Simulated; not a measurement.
CdTe (rock salt, Fm-3m) at seven volumes, plane-wave PAW PBEsol, scaled uniformly. One row is withheld.

```tsv
V (Å³/atom)	P (GPa)
24.541	6.67
25.350	4.04
26.159	1.84
26.968	0.00
27.777	?
28.586	-2.84
29.395	-3.91
```

Task: Fit the shown pressures and predict the withheld one.

Result: P = (3/2)B₀(x^(7/2) − x^(5/2))[1 + (3/4)(B′ − 4)(x − 1)] with x = (V₀/V)^(2/3). Least squares on the six rows gives V₀ = 26.967 Å³/atom, B₀ = 56.1 GPa, B′ = 4.92. At V = 27.777, x = 0.9805 and P = -1.54 GPa. The run itself gave -1.54 GPa.

This is a known high-pressure phase of the composition, computed here at zero pressure and temperature. Symmetry was held in the PBEsol relaxation; whether a distortion lowers the energy is not shown. Spin–orbit coupling is left out wherever it is not named.

Potentials: the earlier of the program's two PAW sets. The files were generated under PBE; for other functionals the program regenerates the frozen cores, and for LDA and PBEsol the local potential too.
